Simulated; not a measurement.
hypothetical GaN (space group Pnma)

```yaml
crystal:
  lattice:
    - [6.06454, 0.00000, 0.00000]
    - [0.00000, 3.29546, 0.00000]
    - [0.00000, 0.00000, 5.40893]
  atoms:
    - { symbol: Ga, position: [0.66788, 0.75000, 0.90225] }
    - { symbol: Ga, position: [0.83212, 0.25000, 0.40225] }
    - { symbol: Ga, position: [0.33212, 0.25000, 0.09775] }
    - { symbol: Ga, position: [0.16788, 0.75000, 0.59775] }
    - { symbol: N, position: [0.32834, 0.75000, 0.89972] }
    - { symbol: N, position: [0.17166, 0.25000, 0.39972] }
    - { symbol: N, position: [0.67166, 0.25000, 0.10028] }
    - { symbol: N, position: [0.82834, 0.75000, 0.60028] }
```

Equation-of-state scan: isotropic scaling of the cell above, V₀ being its volume. The atoms relax within the cell's symmetry.

All values below come from PBE (plane waves to 420 eV, PAW, scalar-relativistic). k mesh 6×10×6 (Γ-centred), Fermi-Dirac smearing 0.05 eV. Energies are smeared free energies. Compression counts positive. With the shape held, the modulus is that of even scaling; a crystal free to change shape is softer. GaN was placed on the given prototype; in this space group it isn't among the measured cells at hand, so it is a hypothetical phase, unless it forms under other conditions; the measured ambient cells at hand have space group No. 186 or 216. GaN was relaxed with its symmetry unable to fall. ΔE is measured from the relaxed starting cell.

```
V (Å³/atom)  ΔE (meV/atom)
-----------  -------------
12.161                73.3
12.431            withheld
12.702                24.4
12.972                10.4
13.242                 2.5
13.512                 0.0
13.783                 2.3
14.053                 9.0
14.323                19.6
14.593                33.6
14.864                50.6
```

Fit a third-order Birch-Murnaghan form (E₀, V₀, B₀, B₀′ free) to the given rows and predict ΔE at V = 12.431.

Least squares on the 10 given rows: ΔE = E₀ + (9V₀B₀/16)·y²·[2 + (B₀′ − 4)y], y = (V₀/V)^(2/3) − 1, with V₀ = 13.512 Å³/atom, B₀ = 143.1 GPa (160.2 GPa = 1 eV/Å³; the term in eV is multiplied by 1000), B₀′ = 4.55, E₀ = 0.02 meV/atom; root-mean-square residual 0.05 meV/atom. At 12.431 the fit gives 45.1 meV/atom; the calculation gives 45.1 meV/atom, the same to the digits shown. For the pressure the fit gives 14.4 GPa against the computed 14.4 GPa.

(Under strain, the slope of the energy per volume gives the stress and its curvature an elastic modulus.)
